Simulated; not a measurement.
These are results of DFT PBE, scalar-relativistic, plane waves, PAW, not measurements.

Cutoff 420 eV; k points 12×12×12 on the computed 5-atom cell (Γ-centred); Gaussian smearing, width 0.10 eV; no spin polarisation.

```xyz
5
Lattice="1.7468 1.0085 13.8679 -1.7468 1.0085 13.8679 0.0000 -2.0171 13.8679" Properties=species:S:1:pos:R:3 pbc="T T T"
Sb    0.0000    0.0000    0.0000
Sn    0.0000    0.0000   25.1151
Sn    0.0000    0.0000    8.3283
Sn    0.0000    0.0000   33.2754
Sn    0.0000    0.0000   16.4887
```

Problem. Is this geometry at equilibrium? Which atom feels the largest force?

Solution. It isn't. Atom 2 (Sn) feels (0.00, 0.00, -0.22) eV/Å, 0.222 eV/Å in size, and symmetry-related atoms feel the same size.

Problem. Give all forces and the stress.

Solution.
| atom | Fx | Fy | Fz |
| --- | --- | --- | --- |
| Sb1 | 0.000 | 0.000 | 0.000 |
| Sn2 | 0.000 | 0.000 | -0.222 |
| Sn3 | 0.000 | 0.000 | -0.065 |
| Sn4 | 0.000 | 0.000 | 0.065 |
| Sn5 | 0.000 | 0.000 | 0.222 |
Stress (GPa, compression positive):
```
-1.86  0.00  0.00
 0.00 -1.86  0.00
 0.00  0.00 -1.21
```

Time and hardware: the PBE single point behind this (5 atoms in its input) took 2 min on one thread (processor not recorded). Launch command: `dft run input.yaml --threads 1 --pin off --max-ram 1331MiB --backend cpu --events-out ev --progress --plain --runs-dir out`. The program was a development build.
